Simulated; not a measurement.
A run. Input:

Input:
```yaml
crystal:
  lattice:
    - [4.6579452504, 0.0, 0.0]
    - [-2.3289726252, 4.0338989163, 0.0]
    - [0.0, 0.0, 8.2914014708]
  atoms:
    - { symbol: Li, position: [0.3333333333, 0.6666666667, 0.9121876686] }
    - { symbol: Li, position: [0.6666666667, 0.3333333333, 0.0878123314] }
    - { symbol: Li, position: [0.6666666667, 0.3333333333, 0.4121876686] }
    - { symbol: Li, position: [0.3333333333, 0.6666666667, 0.5878123314] }
    - { symbol: Li, position: [0.0, 0.0, 0.25] }
    - { symbol: Li, position: [0.0, 0.0, 0.75] }
    - { symbol: Sb, position: [0.6666666667, 0.3333333333, 0.75] }
    - { symbol: Sb, position: [0.3333333333, 0.6666666667, 0.25] }
kpoints:
  mp_grid: { grid: [4, 4, 2] }
hamiltonian:
  xc: hse06
  pseudopotentials: { kind: paw }
magnetization: { noncollinear: true, spin_orbit: true }
scf:
  n_extra_bands: 16
  occupations: { method: gaussian, width: 0.02 }
output:
  eigenvalues: true
  eigenstates:
    e_range: [-9.0, 9.4]
    kpoints:
      - [0.0, 0.0, 0.0]  # VBM
      - [0.333333, 0.333333, 0.0]  # CBM
      - [0.0, 0.0, 0.0]  # GAMMA
      - [0.0, 0.0, 0.5]  # A
      - [0.3333333333, 0.3333333333, 0.0]  # K
      - [0.3333333333, 0.3333333333, 0.5]  # H
      - [0.5, 0.0, 0.0]  # M
      - [0.5, 0.0, 0.5]  # L
```

Output (shortened):

```
Pseudopotential: Li, paw_fr, valence charge 3
Pseudopotential: Sb, paw_fr, valence charge 15
Functional definition: HSE06
non-collinear run that drives no moment, with spin-orbit …
Crystal: 8 atoms, lattice volume = 155.793 Å³
Basis set: ecut = 420 eV, 3045 PW (Γ)
Bands: 64, of which v1, the nominal top of the filled ones, is band 48 counted from 1 (47 counted from 0)
Symmetry: 24 space group operations + 24 with time reversal
k-points: 8 of 32
Projection manifold: j_resolved (fully-relativistic pseudo-atomic orbitals)
SCF iter   1: F=—  HF=-14207.252040 eV  |F-HF|=—  |Δ(HF+E_count)|=         —  Δρ=2.29e-2  dr2=9.67e-1  dr2_m=0.00e0 (ungated)  ethr=1.00e-1  |M|=0.00e0 ∫|m|=0.00e0 μB  |m|>n=0.0e0 m-floor=0.0e0 τ_xc=0.0e0  β_m=0.30  ⟨swp⟩=7.8  Hψ=1830  notcnv=0
preconditioner: auto → none
SCF iter   2: F=—  HF=-14207.042532 eV  |F-HF|=—  |Δ(HF+E_count)|=   2.10e-1  Δρ=1.54e-2  dr2=3.39e-1  dr2_m=0.00e0 (ungated)  ethr=2.01e-3  |M|=0.00e0 ∫|m|=0.00e0 μB  |m|>n=0.0e0 m-floor=0.0e0 τ_xc=0.0e0  β_m=0.48  ⟨swp⟩=5.2  Hψ=1354  notcnv=0  defer=5
iter 3 solved again at ethr=4.66e-5 eV; its pass at ethr=7.06e-4 eV (dr2=2.24e-2 eV) is discarded
SCF iter   3: F=—  HF=-14206.990803 eV  |F-HF|=—  |Δ(HF+E_count)|=   5.17e-2  Δρ=4.23e-3  dr2=2.24e-2  dr2_m=0.00e0 (ungated)  ethr=4.66e-5  |M|=0.00e0 ∫|m|=0.00e0 μB  |m|>n=0.0e0 m-floor=0.0e0 τ_xc=0.0e0  β_m=0.58  ⟨swp⟩=4.4  Hψ=2456  notcnv=0  defer=14
SCF iter   4: F=—  HF=-14206.994514 eV  |F-HF|=—  |Δ(HF+E_count)|=   3.71e-3  Δρ=5.89e-4  dr2=2.87e-4  dr2_m=0.00e0 (ungated)  ethr=4.66e-5  |M|=0.00e0 ∫|m|=0.00e0 μB  |m|>n=0.0e0 m-floor=0.0e0 τ_xc=0.0e0  β_m=0.61  ⟨swp⟩=3.4  Hψ=1125  notcnv=0  defer=5
SCF iter   5: F=-14206.994733 eV  HF=-14206.994723 eV  |F-HF|=9.43e-6  |Δ(HF+E_count)|=   2.10e-4  Δρ=1.40e-4  dr2=2.07e-5  dr2_m=0.00e0 (ungated)  ethr=5.97e-7  |M|=0.00e0 ∫|m|=0.00e0 μB  |m|>n=0.0e0 m-floor=0.0e0 τ_xc=0.0e0  ⟨swp⟩=4.5  Hψ=1449  notcnv=0  defer=9
SCF 1 stopped early in 5 iterations: F = -14206.994733 eV  dr2 = 2.07e-5
Crystal: 8 atoms, lattice volume = 155.793 Å³
Projection manifold: j_resolved (fully-relativistic pseudo-atomic orbitals)
Exchange kernel: α = 0.2500, screened, ω = 0.2079 Å⁻¹, Wigner–Seitz truncation, v(0) = 1040.7705 eV·Å³, q-mesh 4×4×2, nearest image of the exchange supercell L …
Frozen-core exchange: fock
SCF iter   1: F=—  HF=-14207.535207 eV  |F-HF|=—  |Δ(HF+E_count)|=         —  Δρ=2.85e-3  dr2=9.65e-3  dr2_m=0.00e0 (ungated)  ethr=4.31e-7  |M|=0.00e0 ∫|m|=0.00e0 μB  |m|>n=0.0e0 m-floor=0.0e0 τ_xc=0.0e0  β_m=0.30  ⟨swp⟩=9.8  Hψ=2579  notcnv=0
preconditioner: auto → none
SCF iter   2: F=—  HF=-14207.533223 eV  |F-HF|=—  |Δ(HF+E_count)|=   1.98e-3  Δρ=1.00e-3  dr2=1.36e-3  dr2_m=0.00e0 (ungated)  ethr=4.31e-7  |M|=0.00e0 ∫|m|=0.00e0 μB  |m|>n=0.0e0 m-floor=0.0e0 τ_xc=0.0e0  β_m=0.59  ⟨swp⟩=4.9  Hψ=1753  notcnv=0
SCF iter   3: F=—  HF=-14207.538656 eV  |F-HF|=—  |Δ(HF+E_count)|=   5.43e-3  Δρ=4.58e-4  dr2=5.17e-4  dr2_m=0.00e0 (ungated)  ethr=4.31e-7  |M|=0.00e0 ∫|m|=0.00e0 μB  |m|>n=0.0e0 m-floor=0.0e0 τ_xc=0.0e0  β_m=0.59  ⟨swp⟩=4.4  Hψ=1634  notcnv=0
SCF iter   4: F=—  HF=-14207.538537 eV  |F-HF|=—  |Δ(HF+E_count)|=   1.20e-4  Δρ=9.05e-5  dr2=2.12e-5  dr2_m=0.00e0 (ungated)  ethr=4.31e-7  |M|=0.00e0 ∫|m|=0.00e0 μB  |m|>n=0.0e0 m-floor=0.0e0 τ_xc=0.0e0  β_m=0.79  ⟨swp⟩=3.2  Hψ=1032  notcnv=0
SCF iter   5: F=-14207.538609 eV  HF=-14207.538610 eV  |F-HF|=4.96e-7  |Δ(HF+E_count)|=   7.31e-5  Δρ=2.64e-5  dr2=1.85e-6  dr2_m=0.00e0 (ungated)  ethr=2.21e-8  |M|=0.00e0 ∫|m|=0.00e0 μB  |m|>n=0.0e0 m-floor=0.0e0 τ_xc=0.0e0  ⟨swp⟩=4.1  Hψ=1308  notcnv=0
SCF 2 stopped early in 5 iterations: F = -14207.538609 eV  dr2 = 1.85e-6
hybrid outer 1: dexx = +6.701e-3 eV, tail = 3.16e-5 eV
Crystal: 8 atoms, lattice volume = 155.793 Å³
Projection manifold: j_resolved (fully-relativistic pseudo-atomic orbitals)
Exchange kernel: α = 0.2500, screened, ω = 0.2079 Å⁻¹, Wigner–Seitz truncation, v(0) = 1040.7705 eV·Å³, q-mesh 4×4×2, nearest image of the exchange supercell L …
Frozen-core exchange: fock
SCF iter   1: F=—  HF=-14207.538587 eV  |F-HF|=—  |Δ(HF+E_count)|=         —  Δρ=1.94e-5  dr2=1.48e-6  dr2_m=0.00e0 (ungated)  ethr=3.30e-7  |M|=0.00e0 ∫|m|=0.00e0 μB  |m|>n=0.0e0 m-floor=0.0e0 τ_xc=0.0e0  β_m=0.30  ⟨swp⟩=5.6  Hψ=1225  notcnv=0
preconditioner: auto → none
SCF iter   2: F=—  HF=-14207.538587 eV  |F-HF|=—  |Δ(HF+E_count)|=   1.56e-7  Δρ=1.28e-5  dr2=2.10e-7  dr2_m=0.00e0 (ungated)  ethr=2.61e-9  |M|=0.00e0 ∫|m|=0.00e0 μB  |m|>n=0.0e0 m-floor=0.0e0 τ_xc=0.0e0  β_m=0.65  ⟨swp⟩=4.0  Hψ=1381  notcnv=0
SCF iter   3: F=—  HF=-14207.538587 eV  |F-HF|=—  |Δ(HF+E_count)|=   1.65e-7  Δρ=1.27e-5  dr2=5.06e-7  dr2_m=0.00e0 (ungated)  ethr=3.94e-10  |M|=0.00e0 ∫|m|=0.00e0 μB  |m|>n=0.0e0 m-floor=0.0e0 τ_xc=0.0e0  β_m=0.50  ⟨swp⟩=4.0  Hψ=1293  notcnv=0  recentre
SCF iter   4: F=-14207.538587 eV  HF=-14207.538587 eV  |F-HF|=5.92e-9  |Δ(HF+E_count)|=   2.08e-7  Δρ=4.69e-6  dr2=3.69e-8  dr2_m=0.00e0 (ungated)  ethr=3.94e-10  |M|=0.00e0 ∫|m|=0.00e0 μB  |m|>n=0.0e0 m-floor=0.0e0 τ_xc=0.0e0  ⟨swp⟩=4.0  Hψ=1105  notcnv=0
SCF 3 converged in 4 iterations: F = -14207.538587 eV  dr2 = 3.69e-8
hybrid outer 2: dexx = +1.283e-7 eV, tail = 7.95e-8 eV, Δε = 1.17e-3 eV (about 1.13e-4 eV left of the loop's levels)
NSCF: frozen V_eff on 8 k-points
hybrid SCF converged: 2 outer / 9 inner (+5 warm-up), last move |dexx| = 1.28e-7 eV, tail = 7.95e-8 eV
Stability not checked (fock_operator)
Magnetization: |M| = 0.0000 μB,  M = (+0.0000, +0.0000, +0.0000) μB
Absolute magnetization: 0.0000 μB (∫|m|)
  site 0: m = (+0.0000, +0.0000, +0.0000) μB, |m| = 0.0000 μB  (R = 1.11 Å)
  site 1: m = (+0.0000, +0.0000, +0.0000) μB, |m| = 0.0000 μB  (R = 1.11 Å)
  site 2: m = (+0.0000, +0.0000, +0.0000) μB, |m| = 0.0000 μB  (R = 1.11 Å)
  site 3: m = (+0.0000, +0.0000, +0.0000) μB, |m| = 0.0000 μB  (R = 1.11 Å)
  site 4: m = (+0.0000, +0.0000, +0.0000) μB, |m| = 0.0000 μB  (R = 1.11 Å)
  site 5: m = (+0.0000, +0.0000, +0.0000) μB, |m| = 0.0000 μB  (R = 1.11 Å)
  site 6: m = (+0.0000, +0.0000, +0.0000) μB, |m| = 0.0000 μB  (R = 1.11 Å)
  site 7: m = (+0.0000, +0.0000, +0.0000) μB, |m| = 0.0000 μB  (R = 1.11 Å)
Free energy (F): -14207.538587 eV
Frozen-core exchange: fock
Harris-Foulkes:  -14207.538587 eV  (|F-HF|=5.92e-9)
Internal energy: -14207.538587 eV  (E = F + TS)
E sigma→0 (E₀):  -14207.538587 eV
Fermi energy:    4.960474 eV
--- Per-component energies (eV) ---
  E_band       = -1050.740652
  E_kinetic    = 548.704106
  E_local      = -4633.489520  (includes V_loc(G=0)·N_el)
  E_nonlocal   = 527.878291
  E_hartree    = 1984.578367
  E_xc         = -277.010530
  E_vxc        = -224.897388  (∫ρ·V_xc dr)
  E_exx        = -149.302616  (= α·E_x^exact, valence–valence)
  E_paw        = -9205.297590  (= ΣΔE_a)
  E_vpaw       = -939.486974  (= ΣTr[D̂ρ^β])
  E_aug_tail   = 0.000084  (compensation charges beyond the density's cutoff)
  E_ewald      = -3003.660957
  E_core_change = 0.061777  (= ΣΔE_core)
  E_smearing   =  0.000000  (= −TS)
  E_closure    =  0.000000  (closes the sum)
  Σ components = -14207.538587   (vs F -14207.538587, Δ=0.00e0)
  [band-id]    e_kinetic+e_local+e_nonlocal+2·e_hartree+e_vxc+2·e_exx+e_vpaw+e_augmentation_tail = -1050.739896   (vs E_band -1050.740652, Δ=7.56e-4)
--- Band table (eV; the first three rows and the last of 8) ---
  k-point 0: bands = ["-45.4053", "-45.4053", "-45.3954", "-45.3954", "-45.3930", "-45.3930", "-45.3831", "-45.3831", "-45.1598", "-45.1598", "-45.1598", "-45.1598", "-26.3940", "-26.3940", "-26.3932", "-26.3932", "-26.3860", "-26.3860", "-26.3859", …
  k-point 1: bands = ["-45.4021", "-45.4021", "-45.4021", "-45.4021", "-45.3863", "-45.3863", "-45.3863", "-45.3863", "-45.1598", "-45.1598", "-45.1598", "-45.1598", "-26.3936", "-26.3936", "-26.3936", "-26.3936", "-26.3860", "-26.3860", "-26.3860", …
  k-point 2: bands = ["-45.4039", "-45.4039", "-45.3965", "-45.3965", "-45.3916", "-45.3916", "-45.3843", "-45.3843", "-45.1600", "-45.1600", "-45.1599", "-45.1599", "-26.3939", "-26.3939", "-26.3933", "-26.3933", "-26.3853", "-26.3853", "-26.3852", …
  k-point 7: bands = ["-45.4003", "-45.4003", "-45.4003", "-45.4003", "-45.3876", "-45.3876", "-45.3876", "-45.3876", "-45.1600", "-45.1600", "-45.1600", "-45.1600", "-26.3936", "-26.3936", "-26.3935", "-26.3935", "-26.3849", "-26.3849", "-26.3844", …
```

The points marked VBM and CBM come from a semilocal run.

Space group P6_3/mmc. The first step of the workflow began from a Materials Project structure, measured or hypothetical; the Crystallography Open Database files this formula in space group No. 194, but the cells were not matched. Its standing as an ambient phase is unchecked. The HSE06 relaxation kept the symmetry of its start; its stability against distortions is not shown here.

Potentials: the later of the program's two PAW sets.

The program is a plane-wave DFT code.
